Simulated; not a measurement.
ZnCdTe₂ in space group R3m (No. 160; Zn on 3a, Cd on 3a, Te on 3a, Te on 3a) at seven volumes, DFT-PBEsol with PAW potentials, shape and atoms relaxed at each. One row is withheld.

| V (Å³/atom) | P (GPa) | gap on the k-mesh (eV) |
|---|---|---|
| 28.169 | 5.26 | 0.99 |
| 29.097 | 3.20 | 0.90 |
| 30.026 | ? | ? |
| 30.955 | 0.01 | 0.71 |
| 31.883 | -1.23 | 0.63 |
| 32.812 | -2.27 | 0.54 |
| 33.740 | -3.14 | 0.47 |

Problem. Fit the shown pressures and predict the withheld one.

Solution. P = (3/2)B₀(x^(7/2) − x^(5/2))[1 + (3/4)(B′ − 4)(x − 1)] with x = (V₀/V)^(2/3). Least squares on the six rows gives V₀ = 30.958 Å³/atom, B₀ = 44.6 GPa, B′ = 4.68. At V = 30.026, x = 1.0206 and P = 1.46 GPa. The run itself gave 1.47 GPa.

Problem. Do the same for the gap.

Solution. A parabola in y = ln(V/V₀) gives E_g = 0.71 + (-2.9)y + (1)y² eV; at y = -0.0306 that is 0.80 eV. The run gave 0.81 eV.

The workflow started from a Materials Project entry (that database holds measured and hypothetical structures alike); the Crystallography Open Database copy checked does not list it. Whether it is the stable phase at ambient conditions was not checked. The PBEsol relaxation kept the symmetry of its start; whether a distortion lowers the energy is not shown. Scalar-relativistic: spin–orbit coupling is off unless named, which matters more the heavier the elements.

Potentials: the later of the program's two PAW sets.
